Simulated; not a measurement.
A distorted cell of LaNbO₄ (space group I4_1/a):

```yaml
crystal:
  lattice:
    - [-2.66349, 2.66349, 5.65752]
    - [2.66349, -2.66349, 5.65752]
    - [2.66349, 2.66349, -5.65752]
  atoms:
    - { symbol: La, position: [0.00000, 0.00000, 0.00000] }
    - { symbol: La, position: [0.75000, 0.25000, 0.50000] }
    - { symbol: Nb, position: [0.50000, 0.50000, 0.00000] }
    - { symbol: Nb, position: [0.25000, 0.75000, 0.50000] }
    - { symbol: O, position: [0.62515, 0.58991, 0.40252] }
    - { symbol: O, position: [0.32057, 0.40425, 0.39229] }
    - { symbol: O, position: [0.18739, 0.22263, 0.59748] }
    - { symbol: O, position: [0.01196, 0.92828, 0.60771] }
    - { symbol: O, position: [0.07172, 0.67943, 0.08368] }
    - { symbol: O, position: [0.41009, 0.81261, 0.03525] }
    - { symbol: O, position: [0.59575, 0.98804, 0.91632] }
    - { symbol: O, position: [0.77737, 0.37485, 0.96475] }
```

Calculation: LDA (plane waves to 420 eV, PAW, scalar-relativistic). k mesh 7×7×7 (Γ-centred), Fermi-Dirac smearing 0.05 eV. Compression counts positive. LaNbO4 is run without spin polarisation. LaNbO4 was relaxed with its symmetry unable to fall. This is one of several known forms of LaNbO4; the measured ambient cells at hand have space group No. 15.

### Question
Predict the force on every atom, in eV/Å.

### Answer
| atom | Fx | Fy | Fz |
|---|---|---|---|
| La1 | 0.000 | 0.000 | 0.000 |
| La2 | 0.000 | 0.000 | 0.000 |
| Nb3 | 0.000 | 0.000 | 0.000 |
| Nb4 | 0.000 | 0.000 | 0.000 |
| O5 | -0.282 | 0.271 | 0.328 |
| O6 | 0.508 | 0.292 | -0.099 |
| O7 | 0.282 | -0.271 | 0.328 |
| O8 | -0.508 | -0.292 | -0.099 |
| O9 | -0.292 | 0.508 | 0.099 |
| O10 | 0.271 | 0.282 | -0.328 |
| O11 | 0.292 | -0.508 | 0.099 |
| O12 | -0.271 | -0.282 | -0.328 |

### Question
What is the stress tensor (GPa)?

### Answer
```
  -0.65     0.00     0.00
   0.00    -0.65     0.00
   0.00     0.00    -0.17
```
The pressure, a third of the trace, is -0.49 GPa.

(For displaced atoms, the force is minus the slope of the energy, and its curvature is a force constant, which sets phonon frequencies.)
